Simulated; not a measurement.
## BaGaSiH: computed property card

BaGaSiH:
```yaml
crystal:
  lattice:
    - [4.27198, 0.00000, 0.00000]
    - [-2.13599, 3.69964, 0.00000]
    - [0.00000, 0.00000, 5.25690]
  atoms:
    - { symbol: Ba, position: [0.00000, 0.00000, 0.00094] }
    - { symbol: Ga, position: [0.66667, 0.33333, 0.54300] }
    - { symbol: Si, position: [0.33333, 0.66667, 0.45768] }
    - { symbol: H, position: [0.66667, 0.33333, 0.87208] }
```

Space group P3m1 (No. 156); conventional cell a = b = 4.2720 Å, c = 5.2569 Å, α = β = 90.00°, γ = 120.00°.

Method: DFT-r²SCAN with PAW potentials. Structure relaxed to zero pressure with the same functional. Other levels are named where they apply.

Cell and energy:

- Volume per atom = 20.77 Å³
- Density = 4.72 g/cm³
- Formation energy from the elements (no fitted shifts) = -0.53 eV/atom

Electronic structure:

* **Band gap**: 0.77 eV (indirect)
* **Valence-band maximum**: on the H–A line, 95 % of the way from H
* **Conduction-band minimum**: at M (3 equivalent valleys)
* **Smallest direct gap on the standard path**: 1.29 eV
* **Electron effective mass**: 0.19, 0.43, 11 mₑ (principal values)
* **Hole effective mass**: 0.23, 0.77, 2.2 mₑ (principal values)
* **HSE06 gap on the r²SCAN cell**: 1.00 eV
* **Gap with spin–orbit coupling**: 0.76 eV

Mechanics:

Bulk modulus (Birch–Murnaghan fit): 50.6 GPa
Pressure derivative B′: 4.1

Charges:

* **Bader charges**: Ba +1.30, Ga +0.20, Si -0.92, H -0.58 e

The workflow started from a Materials Project entry (that database holds measured and hypothetical structures alike); the Crystallography Open Database files this formula in space group No. 156, but the cells were not matched. Its standing as an ambient phase is unchecked. Symmetry was held in the r²SCAN relaxation; whether a distortion lowers the energy is not shown. The references are the lowest solids computed at this level, not always the standard phases (solids in place of the gases). Scalar-relativistic: spin–orbit coupling is off unless named, which matters more the heavier the elements.

Potentials: the later of the program's two PAW sets.
